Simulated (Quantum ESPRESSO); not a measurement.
# Al2SiGaO5N: finding a planted mistake in a log

A calculation, not a measurement. The program is pw.x of Quantum ESPRESSO 7.5 (plane-wave density functional theory). The cell is made up: 10 atoms on a corundum lattice, with randomly drawn elements, strain and displacements, not relaxed. PseudoDojo standard norm-conserving files (v0.5 for PBE, v0.4.1 for LDA and PBEsol) set the functional; there is no spin polarisation, spin-orbit coupling or dispersion term, and the masses in the input are unused placeholders.

Intended input:

```
&control calculation='scf', pseudo_dir='./dojo.nc.sr.pbe.v0_5.standard.upf', outdir='./o', disk_io='medium', tprnfor=.true., tstress=.true. /
&system ibrav=0, nat=10, ntyp=5, nbnd=35, ecutwfc=84.00895049, nosym=.true., tot_charge=0,
 occupations='smearing', smearing='fd', degauss=0.0018374661
/
&electrons conv_thr=7.350e-09, electron_maxstep=60, /
ATOMIC_SPECIES
Al 1.0 Al.upf
Ga 1.0 Ga.upf
N 1.0 N.upf
O 1.0 O.upf
Si 1.0 Si.upf
CELL_PARAMETERS angstrom
2.4126 1.3929 4.373
-2.4126 1.3929 4.373
0.0 -2.7858 4.373
ATOMIC_POSITIONS angstrom
Al -0.0259 -0.0072 4.597
Al -0.0177 -0.0062 1.8386
Si -0.0049 0.0895 8.5454
Ga 0.0078 0.0416 11.1718
O -0.9114 1.3712 7.6541
O -0.6682 -1.5719 7.7003
O 1.6372 0.1644 7.5763
O 0.8772 -1.3431 5.3449
N 0.6965 1.5576 5.442
O -1.6329 -0.1449 5.4965
K_POINTS automatic
6 6 6 1 1 1
```

The log is shortened where brackets say so; the opening notice, blank lines, dates and the lines on written files are dropped, and the path of the files is cut. It prints rydbergs, bohrs and kilobars, and counts compression as positive stress. Where no state is partly filled, the Fermi energy that it prints is only some level between the filled and the empty states on the mesh, and need not lie in the true gap.

Log of the intended run:

```
     Program PWSCF v.7.5
     Parallel version (MPI & OpenMP), running on       1 processor cores
     Number of MPI processes:                 1
     Threads/MPI process:                     1
     [start-up lines left out]
     bravais-lattice index     =            0
     lattice parameter (alat)  =       9.7982  a.u.
     unit-cell volume          =     595.0214 (a.u.)^3
     number of atoms/cell      =           10
     number of atomic types    =            5
     number of electrons       =        58.00
     number of Kohn-Sham states=           35
     kinetic-energy cutoff     =      84.0090  Ry
     charge density cutoff     =     336.0358  Ry
     scf convergence threshold =      7.3E-09
     mixing beta               =       0.7000
     number of iterations used =            8  plain     mixing
     Exchange-correlation= PBE
                           (   1   4   3   4   0   0   0)
     [axes and pseudopotential details left out]
   Cartesian axes
     site n.     atom                  positions (alat units)
         1        Al     tau(   1) = (  -0.0049952  -0.0013886   0.8866007  )
         2        Al     tau(   2) = (  -0.0034137  -0.0011958   0.3546017  )
         3        Si     tau(   3) = (  -0.0009450   0.0172614   1.6481091  )
         4        Ga     tau(   4) = (   0.0015043   0.0080232   2.1546499  )
         5        O      tau(   5) = (  -0.1757772   0.2644566   1.4762085  )
         6        O      tau(   6) = (  -0.1288724  -0.3031646   1.4851188  )
         7        O      tau(   7) = (   0.3157587   0.0317070   1.4612036  )
         8        O      tau(   8) = (   0.1691812  -0.2590371   1.0308445  )
         9        N      tau(   9) = (   0.1343305   0.3004066   1.0495717  )
        10        O      tau(  10) = (  -0.3149294  -0.0279461   1.0600828  )
     number of k points=   108  Fermi-Dirac smearing, width (Ry)=  0.0018
     Number of k-points >= 100: set verbosity='high' to print them.
     Dense  grid:    61975 G-vectors     FFT dimensions: (  60,  60,  60)
     Estimated max dynamical RAM per process >      93.60 MB
     Initial potential from superposition of free atoms
     starting charge      57.9918, renormalised to      58.0000
     Starting wfcs are   45 randomized atomic wfcs
     total cpu time spent up to now is       26.6 secs
     per-process dynamical memory:    60.9 Mb
     Self-consistent Calculation
     iteration #  1     ecut=    84.01 Ry     beta= 0.70
     Davidson diagonalization with overlap
     ethr =  1.00E-02,  avg # of iterations =  3.1
     total cpu time spent up to now is      102.6 secs
     total energy              =    -356.56297454 Ry
     estimated scf accuracy    <       2.25732545 Ry
     iteration #  2     ecut=    84.01 Ry     beta= 0.70
     Davidson diagonalization with overlap
     ethr =  3.89E-03,  avg # of iterations =  2.7
     total cpu time spent up to now is      161.2 secs
     total energy              =    -357.23732493 Ry
     estimated scf accuracy    <       1.57984326 Ry
     [iterations 3 to 10 left out]
     iteration # 11     ecut=    84.01 Ry     beta= 0.70
     Davidson diagonalization with overlap
     ethr =  3.07E-11,  avg # of iterations =  2.0
     total cpu time spent up to now is      692.5 secs
     total energy              =    -357.52463218 Ry
     estimated scf accuracy    <          8.4E-09 Ry
     iteration # 12     ecut=    84.01 Ry     beta= 0.70
     Davidson diagonalization with overlap
     ethr =  1.45E-11,  avg # of iterations =  2.0
     total cpu time spent up to now is      757.6 secs
     End of self-consistent calculation
     Number of k-points >= 100: set verbosity='high' to print the bands.
     the Fermi energy is    12.1353 ev
!    total energy              =    -357.52463218 Ry
     estimated scf accuracy    <          3.7E-10 Ry
     smearing contrib. (-TS)   =       0.00000000 Ry
     internal energy E=F+TS    =    -357.52463218 Ry
     The total energy is F=E-TS. E is the sum of the following terms:
     one-electron contribution =     -99.48576060 Ry
     hartree contribution      =      97.70740155 Ry
     xc contribution           =     -98.53691825 Ry
     ewald contribution        =    -257.20935489 Ry
     convergence has been achieved in  12 iterations
     Forces acting on atoms (cartesian axes, Ry/au):
     atom    1 type  1   force =     0.02004902    0.07342674    0.01171244
     atom    2 type  1   force =    -0.02555125    0.03604916   -0.00539780
     atom    3 type  5   force =     0.02353171   -0.11810369    0.03163832
     atom    4 type  2   force =     0.03427014   -0.08049453    0.01824661
     atom    5 type  4   force =     0.00397167   -0.08241345    0.04629024
     atom    6 type  4   force =     0.00568666    0.09642585   -0.01016543
     atom    7 type  4   force =    -0.05412624    0.02501100    0.04874432
     atom    8 type  4   force =     0.03125036   -0.03320369   -0.00473004
     atom    9 type  3   force =    -0.01185463    0.02664773   -0.06215965
     atom   10 type  4   force =    -0.02722745    0.05665488   -0.07417902
     Total force =     0.268304     Total SCF correction =     0.000019
     Computing stress (Cartesian axis) and pressure
          total   stress  (Ry/bohr**3)                   (kbar)     P=       56.66
   0.00041814   0.00024185   0.00004127           61.51       35.58        6.07
   0.00024185   0.00031494  -0.00007784           35.58       46.33      -11.45
   0.00004127  -0.00007784   0.00042233            6.07      -11.45       62.13
     init_run     :     24.84s CPU     26.38s WALL (       1 calls)
     electrons    :    714.50s CPU    731.03s WALL (       1 calls)
     forces       :     11.95s CPU     12.05s WALL (       1 calls)
     stress       :     44.41s CPU     44.52s WALL (       1 calls)
     [timing details left out]
     PWSCF        :  13m16.23s CPU  13m36.25s WALL
     JOB DONE.
```

A second run was made from an input with one planted mistake. Its log:

```
     Program PWSCF v.7.5
     Parallel version (MPI & OpenMP), running on       1 processor cores
     Number of MPI processes:                 1
     Threads/MPI process:                     1
     [start-up lines left out]
     bravais-lattice index     =            0
     lattice parameter (alat)  =       9.7982  a.u.
     unit-cell volume          =     595.0214 (a.u.)^3
     number of atoms/cell      =           10
     number of atomic types    =            5
     number of electrons       =        58.00
     number of Kohn-Sham states=           35
     kinetic-energy cutoff     =      50.1261  Ry
     charge density cutoff     =     200.5043  Ry
     scf convergence threshold =      7.3E-09
     mixing beta               =       0.7000
     number of iterations used =            8  plain     mixing
     Exchange-correlation= PBE
                           (   1   4   3   4   0   0   0)
     [axes and pseudopotential details left out]
   Cartesian axes
     site n.     atom                  positions (alat units)
         1        Al     tau(   1) = (  -0.0049952  -0.0013886   0.8866007  )
         2        Al     tau(   2) = (  -0.0034137  -0.0011958   0.3546017  )
         3        Si     tau(   3) = (  -0.0009450   0.0172614   1.6481091  )
         4        Ga     tau(   4) = (   0.0015043   0.0080232   2.1546499  )
         5        O      tau(   5) = (  -0.1757772   0.2644566   1.4762085  )
         6        O      tau(   6) = (  -0.1288724  -0.3031646   1.4851188  )
         7        O      tau(   7) = (   0.3157587   0.0317070   1.4612036  )
         8        O      tau(   8) = (   0.1691812  -0.2590371   1.0308445  )
         9        N      tau(   9) = (   0.1343305   0.3004066   1.0495717  )
        10        O      tau(  10) = (  -0.3149294  -0.0279461   1.0600828  )
     number of k points=   108  Fermi-Dirac smearing, width (Ry)=  0.0018
     Number of k-points >= 100: set verbosity='high' to print them.
     Dense  grid:    28525 G-vectors     FFT dimensions: (  45,  45,  45)
     Estimated max dynamical RAM per process >      45.00 MB
     Check: negative core charge=   -0.000126
     Initial potential from superposition of free atoms
     starting charge      57.9918, renormalised to      58.0000
     Starting wfcs are   45 randomized atomic wfcs
     total cpu time spent up to now is       14.4 secs
     per-process dynamical memory:    32.4 Mb
     Self-consistent Calculation
     iteration #  1     ecut=    50.13 Ry     beta= 0.70
     Davidson diagonalization with overlap
     ethr =  1.00E-02,  avg # of iterations =  3.1
     total cpu time spent up to now is       47.1 secs
     total energy              =    -355.94942843 Ry
     estimated scf accuracy    <       2.11790552 Ry
     iteration #  2     ecut=    50.13 Ry     beta= 0.70
     Davidson diagonalization with overlap
     ethr =  3.65E-03,  avg # of iterations =  2.7
     total cpu time spent up to now is       71.6 secs
     total energy              =    -356.56422561 Ry
     estimated scf accuracy    <       1.43930867 Ry
     [iterations 3 to 10 left out]
     iteration # 11     ecut=    50.13 Ry     beta= 0.70
     Davidson diagonalization with overlap
     ethr =  5.20E-11,  avg # of iterations =  4.0
     total cpu time spent up to now is      309.2 secs
     total energy              =    -356.83417774 Ry
     estimated scf accuracy    <       0.00000001 Ry
     iteration # 12     ecut=    50.13 Ry     beta= 0.70
     Davidson diagonalization with overlap
     ethr =  2.19E-11,  avg # of iterations =  2.0
     total cpu time spent up to now is      330.3 secs
     End of self-consistent calculation
     Number of k-points >= 100: set verbosity='high' to print the bands.
     the Fermi energy is    12.1421 ev
!    total energy              =    -356.83417774 Ry
     estimated scf accuracy    <          5.2E-10 Ry
     smearing contrib. (-TS)   =       0.00000000 Ry
     internal energy E=F+TS    =    -356.83417774 Ry
     The total energy is F=E-TS. E is the sum of the following terms:
     one-electron contribution =     -98.11980706 Ry
     hartree contribution      =      96.71344400 Ry
     xc contribution           =     -98.21845979 Ry
     ewald contribution        =    -257.20935490 Ry
     convergence has been achieved in  12 iterations
     Forces acting on atoms (cartesian axes, Ry/au):
     atom    1 type  1   force =     0.01989076    0.07340651    0.01191627
     atom    2 type  1   force =    -0.02529911    0.03590478   -0.00589503
     atom    3 type  5   force =     0.02319521   -0.11795598    0.03194583
     atom    4 type  2   force =     0.03889937   -0.07911971    0.02241834
     atom    5 type  4   force =     0.00719389   -0.07902545    0.04229940
     atom    6 type  4   force =     0.00177477    0.09714652   -0.01163445
     atom    7 type  4   force =    -0.05323843    0.02232361    0.04815854
     atom    8 type  4   force =     0.02653716   -0.03375974   -0.00792930
     atom    9 type  3   force =    -0.01146773    0.02710581   -0.05899451
     atom   10 type  4   force =    -0.02748589    0.05397365   -0.07228508
     Total force =     0.264762     Total SCF correction =     0.000022
     Computing stress (Cartesian axis) and pressure
          total   stress  (Ry/bohr**3)                   (kbar)     P=     -972.70
  -0.00657084   0.00023712   0.00003839         -966.60       34.88        5.65
   0.00023712  -0.00667461  -0.00008313           34.88     -981.87      -12.23
   0.00003839  -0.00008313  -0.00659138            5.65      -12.23     -969.62
     init_run     :     12.65s CPU     14.21s WALL (       1 calls)
     electrons    :    305.79s CPU    315.94s WALL (       1 calls)
     forces       :      3.42s CPU      3.45s WALL (       1 calls)
     stress       :     12.93s CPU     12.98s WALL (       1 calls)
     [timing details left out]
     PWSCF        :   5m35.06s CPU   5m46.97s WALL
     JOB DONE.
```

Question: what was wrong in the second input?

Answer: the plane-wave cutoff is too low. The input lines that differ, file-writing options aside:

```
- &system ibrav=0, nat=10, ntyp=5, nbnd=35, ecutwfc=84.00895049, nosym=.true., tot_charge=0,
+ &system ibrav=0, nat=10, ntyp=5, nbnd=35, ecutwfc=50.12607545, nosym=.true., tot_charge=0,
```

|  | intended run | run with the mistake |
| --- | --- | --- |
| free energy (eV) | -4864.370 | -4854.976 |
| smearing term -TS (eV) | 0.0000 | 0.0000 |
| pressure (GPa) | 5.67 | -97.27 |
| largest force component (eV/Å) | 3.037 | 3.033 |
| largest change of a force component (eV/Å) |  | 0.121 |
| iterations | 12 | 12 |

For scale, a rerun of the intended cell at 1437 eV and a 8 x 8 x 8 mesh moved values by no more than 0.003 eV in energy, 0.02 GPa in stress and 0.002 eV/Å in force.